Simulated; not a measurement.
Input file for the program:

Input:
```yaml
crystal:
  lattice:
    - [-1.5647240228, 1.5647240228, 1.5647240228]
    - [1.5647240228, -1.5647240228, 1.5647240228]
    - [1.5647240228, 1.5647240228, -1.5647240228]
  atoms:
    - { symbol: Mo, position: [0.0, 0.0, 0.0] }
kpoints:
  mp_grid: { grid: [13, 13, 13] }
  band_path:
    path:
      - [[0.0, 0.0, 0.0], [0.5, -0.5, 0.5], [0.0, 0.0, 0.5], [0.0, 0.0, 0.0], [0.25, 0.25, 0.25], [0.5, -0.5, 0.5]]  # Γ-H-N-Γ-P-H
      - [[0.25, 0.25, 0.25], [0.0, 0.0, 0.5]]  # P-N
    npoints: 12
basis: { xc_grid: 2 }
hamiltonian:
  xc: pbesol
  pseudopotentials: { paw: { folder: ./paw }, kind: paw_fr }
magnetization: { noncollinear: true, spin_orbit: true }
scf:
  n_extra_bands: 12
  convergence: { dr2_threshold: 0.0000000001 }
  occupations: { method: gaussian, width: 0.05 }
output: { eigenvalues: true }
```

Output (shortened):

```
Pseudopotentials: kind: paw_fr
Pseudopotential: Mo, paw, valence charge 14
Functional definition: PBEsol
non-collinear run that drives no moment, with spin-orbit …
Crystal: 1 atoms, lattice volume = 15.324 Å³
Basis set: ecut = 420 eV, 321 PW (Γ), exchange–correlation on 40×40×40 points (8 copies of the dense FFT grid, shifted against one another)
Bands: 26, of which v1, the nominal top of the filled ones, is band 14 counted from 1 (13 counted from 0)
Symmetry: 48 space group operations + 48 with time reversal
k-points: 84 of 2197
Projection manifold: j_resolved (fully-relativistic pseudo-atomic orbitals)
PAW frozen core: Mo, regenerated for the run's functional, and the local potential with it
Initial density: superposition of atomic densities (chi_scale 0.1, normalization cell)
Initial wavefunctions: pseudopotential atomic-orbital guess
Eigensolver: davidson
Functional: x = pbesol(κ = 0.804, μ = 0.12345679012345678), c = pbesol(β = 0.046)
SCF iter   1: F=—  HF=-4899.372037 eV  |F-HF|=—  |Δ(HF+E_count)|=         —  Δρ=1.11e-1  dr2=1.88e0  dr2_m=0.00e0 (ungated)  ethr=3.10e-3  |M|=0.00e0 ∫|m|=0.00e0 μB  |m|>n=0.0e0 m-floor=0.0e0 τ_xc=0.0e0  β_m=0.30  ⟨swp⟩=6.3  Hψ=5407  notcnv=0  defer=66
all-band conjugate gradients solve this SCF's bands
preconditioner: auto → none
SCF iter   2: F=—  HF=-4898.792253 eV  |F-HF|=—  |Δ(HF+E_count)|=   5.80e-1  Δρ=5.73e-2  dr2=4.08e-1  dr2_m=0.00e0 (ungated)  ethr=3.10e-3  |M|=0.00e0 ∫|m|=0.00e0 μB  |m|>n=0.0e0 m-floor=0.0e0 τ_xc=0.0e0  β_m=0.43  ⟨swp⟩=2.9  Hψ=2194  notcnv=0  defer=548
SCF iter   3: F=—  HF=-4898.656768 eV  |F-HF|=—  |Δ(HF+E_count)|=   1.35e-1  Δρ=1.59e-2  dr2=1.26e-2  dr2_m=0.00e0 (ungated)  ethr=2.92e-3  |M|=0.00e0 ∫|m|=0.00e0 μB  |m|>n=0.0e0 m-floor=0.0e0 τ_xc=0.0e0  β_m=0.64  ⟨swp⟩=2.8  Hψ=1555  notcnv=0  defer=548
SCF iter   4: F=—  HF=-4898.654364 eV  |F-HF|=—  |Δ(HF+E_count)|=   2.40e-3  Δρ=3.11e-3  dr2=1.51e-3  dr2_m=0.00e0 (ungated)  ethr=8.99e-5  |M|=0.00e0 ∫|m|=0.00e0 μB  |m|>n=0.0e0 m-floor=0.0e0 τ_xc=0.0e0  β_m=0.62  ⟨swp⟩=2.4  Hψ=1789  notcnv=0  defer=544
SCF iter   5: F=—  HF=-4898.653817 eV  |F-HF|=—  |Δ(HF+E_count)|=   5.46e-4  Δρ=2.62e-4  dr2=6.12e-6  dr2_m=0.00e0 (ungated)  ethr=1.08e-5  |M|=0.00e0 ∫|m|=0.00e0 μB  |m|>n=0.0e0 m-floor=0.0e0 τ_xc=0.0e0  β_m=0.81  ⟨swp⟩=2.8  Hψ=1346  notcnv=0  defer=544
SCF iter   6: F=—  HF=-4898.653817 eV  |F-HF|=—  |Δ(HF+E_count)|=   5.80e-7  Δρ=4.88e-5  dr2=3.74e-7  dr2_m=0.00e0 (ungated)  ethr=4.37e-8  |M|=0.00e0 ∫|m|=0.00e0 μB  |m|>n=0.0e0 m-floor=0.0e0 τ_xc=0.0e0  β_m=0.77  ⟨swp⟩=2.2  Hψ=1092  notcnv=0  defer=544
SCF iter   7: F=—  HF=-4898.653816 eV  |F-HF|=—  |Δ(HF+E_count)|=   8.00e-7  Δρ=2.36e-6  dr2=2.48e-10  dr2_m=0.00e0 (ungated)  ethr=2.67e-9  |M|=0.00e0 ∫|m|=0.00e0 μB  |m|>n=0.0e0 m-floor=0.0e0 τ_xc=0.0e0  β_m=0.87  ⟨swp⟩=2.5  Hψ=1436  notcnv=0  defer=544
SCF iter   8: F=-4898.653816 eV  HF=-4898.653816 eV  |F-HF|=2.73e-12  |Δ(HF+E_count)|=  6.55e-11  Δρ=1.83e-7  dr2=2.38e-12  dr2_m=0.00e0 (ungated)  ethr=1.00e-12  |M|=0.00e0 ∫|m|=0.00e0 μB  |m|>n=0.0e0 m-floor=0.0e0 τ_xc=0.0e0  ⟨swp⟩=7.7  Hψ=4760  notcnv=0
SCF 1 converged in 8 iterations: F = -4898.653816 eV  dr2 = 2.38e-12
NSCF: frozen V_eff on 74 k-points
SCF converged after 8 iterations
Magnetization: |M| = 0.0000 μB,  M = (+0.0000, +0.0000, +0.0000) μB
Absolute magnetization: 0.0000 μB (∫|m|)
  site 0: m = (+0.0000, +0.0000, +0.0000) μB, |m| = 0.0000 μB  (R = 1.12 Å)
Free energy (F): -4898.653816 eV
Harris-Foulkes:  -4898.653816 eV  (|F-HF|=2.73e-12)
Internal energy: -4898.652069 eV  (E = F + TS)
E sigma→0 (E₀):  -4898.652942 eV
Entropy (-TS):   -0.001747 eV (-1.747 meV/atom)
Fermi energy:    21.591555 eV
--- Per-component energies (eV) ---
  E_band       = -50.235829
  E_kinetic    = 423.066506
  E_local      = -757.242003  (includes V_loc(G=0)·N_el)
  E_nonlocal   = 149.815292
  E_hartree    = 257.418873
  E_xc         = -175.529701
  E_vxc        = -219.638553  (∫ρ·V_xc dr)
  E_paw        = -3155.348157  (= ΣΔE_a)
  E_vpaw       = -161.074908  (= ΣTr[D̂ρ^β])
  E_aug_tail   = 0.000049  (compensation charges beyond the density's cutoff)
  E_ewald      = -1641.043318
  E_core_change = 0.210390  (= ΣΔE_core)
  E_smearing   = -0.001747  (= −TS)
  E_closure    = 0.000000  (closes the sum)
  Σ components = -4898.653816   (vs F -4898.653816, Δ=0.00e0)
  [band-id]    e_kinetic+e_local+e_nonlocal+2·e_hartree+e_vxc+e_vpaw+e_augmentation_tail = -50.235870   (vs E_band -50.235829, Δ=-4.15e-5)
--- Band table (eV; the first three rows and the last of 84) ---
  k-point 0: bands = ["-39.7413", "-39.7413", "-14.7693", "-14.7693", "-12.1589", "-12.1589", "-12.1589", "-12.1589", "14.1007", "14.1007", "19.9875", "19.9875", "19.9875", "19.9875", "20.1280", "20.1280", "23.1307", "23.1307", "23.1307", "23.1307", "36.1288", "36.1288", "36.1295", "36.1295", "36.1295", "36.1295"]
  k-point 1: bands = ["-39.7251", "-39.7251", "-14.8052", "-14.8052", "-12.2307", "-12.2307", "-12.1729", "-12.1729", "14.3669", "14.3669", "19.8684", "19.8684", "20.0048", "20.0048", "20.3039", "20.3039", "22.9141", "22.9141", "23.1355", "23.1355", "36.3258", "36.3258", "36.5731", "36.5731", "36.6567", "36.6567"]
  k-point 2: bands = ["-39.6801", "-39.6801", "-14.9086", "-14.9086", "-12.4215", "-12.4215", "-12.2106", "-12.2106", "15.0828", "15.0828", "19.4875", "19.4875", "19.8739", "19.8739", "21.0315", "21.0315", "22.5721", "22.5721", "23.1684", "23.1684", "36.6722", "36.6722", "37.7309", "37.7309", "37.8369", "37.8369"]
  k-point 83: bands = ["-39.2563", "-39.2563", "-15.6773", "-15.6773", "-13.2442", "-13.2442", "-13.2321", "-13.2321", "15.8915", "15.8915", "15.9399", "15.9399", "25.0894", "25.0894", "25.2094", "25.2094", "25.4834", "25.4834", "30.1064", "30.1064", "31.0327", "31.0327", "31.3816", "31.3816", "41.6086", "41.6086"]
  band table: 26 of 26 bands, residual norms ≤ 1.0e-3 eV
```

Cost: very roughly 6 core-seconds on shared cores.

Space group Im-3m (bcc (W type)). Symmetry was held in the PBEsol relaxation. The run is not spin-polarised.

Potentials: the earlier of the program's two PAW sets. The files were generated under PBE; for other functionals the program regenerates the frozen cores, and for LDA and PBEsol the local potential too.

The program is a plane-wave DFT code.
